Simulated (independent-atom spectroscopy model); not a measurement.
In₂Si₂O₇: X-ray fluorescence

Material: In₂Si₂O₇, density 5.052 g/cm³ (from a cell in the Crystallography Open Database). Simulated primary fluorescence of a thick homogeneous sample (Sherman equation, xraylib cascade cross sections); no secondary enhancement or detector response. Only a fixed set of main lines is modelled (Kα, Kβ; from Sc Lℓ, Lη, Lα, Lβ1-4,6,15, Lγ1-3; from Gd Mα and Mβ, which are rough), and Siegbahn partners within 80 eV are merged at their weighted mean. Lines under 1 keV or 0.3 % are left out.

Conditions: 59.54 keV photons, incidence 45°, take-off 45° from the surface.

```
energy (keV)  assignment  relative intensity  depth (μm)
      24.002      In Kα2                52.5         120
      24.210      In Kα1               100.0         120
      27.263    In Kβ1,3                34.0         150
      27.863      In Kβ2                 6.4         160
```

The depth is the 1/e sampling depth of each line in this geometry.

No peak is listed for Si, O: its lines are not excited, lie outside the range or fall under the cut.
